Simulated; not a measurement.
A starting guess for ZnS:

```
CELL_PARAMETERS angstrom
      3.82270     0.00000     0.00000
     -1.91135     3.31056     0.00000
      0.00000     0.00000     6.26070
ATOMIC_POSITIONS crystal
  Zn 0.66667 0.33333 0.00000
  Zn 0.33333 0.66667 0.50000
  S  0.66667 0.33333 0.62520
  S  0.33333 0.66667 0.12520
```

Problem. What pressure and largest force component does r²SCAN (plane waves, PAW) find here?

Solution. -0.9 GPa and 0.01 eV/Å.

Problem. Cell and atoms are relaxed under the start's symmetry. What changes?

Solution. The volume shrinks by 1.1 % and the energy changes by -1 meV/atom; space group P6_3mc. Structure at the end of this first relaxation, on a coarse k-mesh:
```
CELL_PARAMETERS angstrom
      3.80610     0.00000     0.00000
     -1.90305     3.29618     0.00000
      0.00000     0.00000     6.24474
ATOMIC_POSITIONS crystal
  Zn 0.66667 0.33333 0.99975
  Zn 0.33333 0.66667 0.49975
  S  0.66667 0.33333 0.62545
  S  0.33333 0.66667 0.12545
```

The r²SCAN relaxation kept the symmetry of its start.

Potentials: the later of the program's two PAW sets.
